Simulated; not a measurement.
In DFT-PBE with PAW potentials, GaFe3 in the Cu3Au type structure (Pm-3m) relaxes to a = 3.656 Å. Ga has 12 nearest neighbours from 2.58 Å (cuboctahedral); Fe has 12 nearest neighbours from 2.58 Å (cuboctahedral). Its formation energy from the elements is -0.13 eV/atom, with no fitted shifts.

Electronic character: metallic (no gap). The magnetic state found is ferromagnetic. The net moment is 1.75 μB per atom.

The bulk modulus is 170 GPa. The elastic constants imply a Debye temperature near 397 K. Bader charges are Ga -0.03, Fe +0.01 e.

The first step of the workflow began from a Materials Project structure, measured or hypothetical; the Crystallography Open Database files this formula in space group No. 221, but the cells were not matched. Whether it is the stable phase at ambient conditions was not checked. Symmetry was held in the PBE relaxation; whether a distortion lowers the energy is not shown. The final state is ferromagnetic, chosen from 4 collinear starts compared on coarse meshes (ties went to the first, and starts can fall back to one state), not a proven ground state. As this level gives no gap, shear constants depend on the k-mesh and smearing (Fermi–Dirac, 0.1 eV here). The references are the lowest solids computed at this level, not always the standard phases. Spin–orbit coupling is left out wherever it is not named.

Potentials: the later of the program's two PAW sets.
